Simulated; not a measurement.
Input:

Cs2SnI6 (K2PtCl6 type, space group Fm-3m)

```
CELL_PARAMETERS angstrom
      0.00000     5.91911     5.91911
      5.91911     0.00000     5.91911
      5.91911     5.91911     0.00000
ATOMIC_POSITIONS crystal
  Cs 0.25000 0.25000 0.25000
  Cs 0.75000 0.75000 0.75000
  Sn 0.00000 0.00000 0.00000
  I  0.75631 0.24369 0.24369
  I  0.24369 0.75631 0.75631
  I  0.24369 0.75631 0.24369
  I  0.75631 0.24369 0.75631
  I  0.24369 0.24369 0.75631
  I  0.75631 0.75631 0.24369
```

This relaxed cell (volume V₀) is scaled evenly in all directions, its shape held. The atoms relax within the cell's symmetry.

All values below come from r2SCAN (plane waves to 500 eV, PAW, scalar-relativistic). k mesh 5×5×5 (Γ-centred), Fermi-Dirac smearing 0.05 eV. Energies are smeared free energies. Compression counts positive. Cs2SnI6 was relaxed with its symmetry unable to fall. Spin-orbit coupling is left out, though I is heavy. ΔE is measured from the relaxed starting cell.

The scan covers V/V₀ from 0.840 to 1.160 in 13 points.

Task: What is the fitted pressure derivative B₀′?

Result: 7.2.

Task: What bulk modulus B₀ follows from a third-order Birch-Murnaghan fit?

Result: 10.1 GPa.

(A scan under strain: stresses follow from slopes of the energy per volume, elastic moduli from its curvatures.)
